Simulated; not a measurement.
TaCu₃Te₄:
```
CELL_PARAMETERS angstrom
      5.96106     0.00000     0.00000
      0.00000     5.96106     0.00000
      0.00000     0.00000     5.96106
ATOMIC_POSITIONS crystal
  Ta 0.00000 0.00000 0.00000
  Cu 0.00000 0.50000 0.00000
  Cu 0.50000 0.00000 0.00000
  Cu 0.00000 0.00000 0.50000
  Te 0.25644 0.74356 0.74356
  Te 0.74356 0.74356 0.25644
  Te 0.74356 0.25644 0.74356
  Te 0.25644 0.25644 0.25644
```

Relaxed with r²SCAN. Special points in fractions of this cell's reciprocal vectors: Γ (0.000, 0.000, 0.000); X (0.000, 0.500, 0.000); M (0.500, 0.500, 0.000); R (0.500, 0.500, 0.500).

Problem. List the band energies nearest the valence-band maximum at these points for the unnamed program at the r²SCAN level (PAW).

Solution. In eV from the valence-band maximum; about four levels below and three above (degenerate sets whole), none deeper than 8.9 eV; points with the same levels are listed once.

| k | below | above |
|---|---|---|
| Γ | -1.56 -1.56 -1.56 -0.34 -0.34 -0.34 | 1.62 1.62 1.83 1.83 1.83 |
| X | -1.54 -1.31 -0.53 -0.53 | 1.31 1.84 2.15 2.15 |
| M | -1.51 -0.88 -0.88 -0.24 | 1.63 1.95 2.41 |
| R | -1.61 -1.61 0.00 0.00 0.00 | 2.17 2.17 2.48 2.48 2.48 |

Space group P-43m. The first step of the workflow began from a Materials Project structure, measured or hypothetical; the Crystallography Open Database copy checked does not list it. Whether it is the stable phase at ambient conditions was not checked. The cell was relaxed with r²SCAN under the symmetry of its start; whether a distortion lowers the energy is not shown. No spin polarisation was allowed. Spin–orbit coupling is left out wherever it is not named.

Potentials: the later of the program's two PAW sets.
